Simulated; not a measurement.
Total density of states per atom from plane-wave PAW PBEsol, in 0.25 eV bins, energy from the valence-band maximum:

```
E (eV) | states/eV/atom
    -7.85 |  0.00
    -7.60 | ## 0.13
    -7.35 | #### 0.28
    -7.10 | ############# 0.88
    -6.85 | ######## 0.58
    -6.60 | ##### 0.35
    -6.35 | ################# 1.20
    -6.10 | ######################### 1.74
    -5.85 | ################### 1.33
    -5.60 | ############################## 2.10
    -5.35 | ####################### 1.63
    -5.10 | ################## 1.29
    -4.85 | ############## 1.02
    -4.60 | ########## 0.73
    -4.35 | ###### 0.42
    -4.10 | ###### 0.45
    -3.85 | ######### 0.63
    -3.60 | ########## 0.70
    -3.35 | ######## 0.56
    -3.10 | ###### 0.42
    -2.85 | ######### 0.60
    -2.60 | ########## 0.70
    -2.35 | ######## 0.58
    -2.10 | ######## 0.55
    -1.85 | ######### 0.61
    -1.60 | ########### 0.79
    -1.35 | ######## 0.53
    -1.10 | ###### 0.40
    -0.85 | #### 0.28
    -0.60 | ### 0.20
    -0.35 | ### 0.23
    -0.10 | # 0.08
     0.15 |  0.00
     0.40 |  0.00
     0.65 |  0.00
     0.90 |  0.01
     1.15 |  0.01
     1.40 |  0.02
     1.65 |  0.02
     1.90 |  0.03
     2.15 | # 0.04
     2.40 | # 0.05
     2.65 | # 0.08
     2.90 | ## 0.11
     3.15 | ## 0.14
     3.40 | ### 0.18
     3.65 | ### 0.21
     3.90 | ### 0.24
     4.15 | ### 0.20
     4.40 | ### 0.20
     4.65 | ### 0.21
     4.90 | ##### 0.32
     5.15 | ##### 0.34
```

Task: Which of these materials gives this?
A) ZnGaNO, Pmc2_1 (Zn on 2b, Ga on 2a, N on 2a, O on 2b)
B) CdWO4, P2/c (Cd on 2f, W on 2e, O on 4g, O on 4g)
C) Ta2O5, Cmmm (Ta on 4i, O on 4j, O on 4i, O on 2a)
D) BaZrO3, cubic perovskite

Result: A, ZnGaNO, Pmc2_1 (Zn on 2b, Ga on 2a, N on 2a, O on 2b). Top 1 eV of the valence band: N 2p 69 %, Zn 3d 14 %, O 2p 10 %. Bottom 1 eV of the conduction band: Ga 4s 23 %, Zn 4s 19 %, N 2s 16 %, N 2p 13 %, O 2s 12 %, O 2p 8 %, Ga 4p 7 %. Projections are on Löwdin-orthogonalised atomic valence shells; empty p or d shells of many metals are not among them.

The workflow started from a Materials Project entry (that database holds measured and hypothetical structures alike); the Crystallography Open Database copy checked does not list it. Whether it is the stable phase at ambient conditions was not checked. The PBEsol relaxation kept the symmetry of its start; its stability against distortions is not shown here. Scalar-relativistic: spin–orbit coupling is off unless named, which matters more the heavier the elements.

Potentials: the later of the program's two PAW sets.
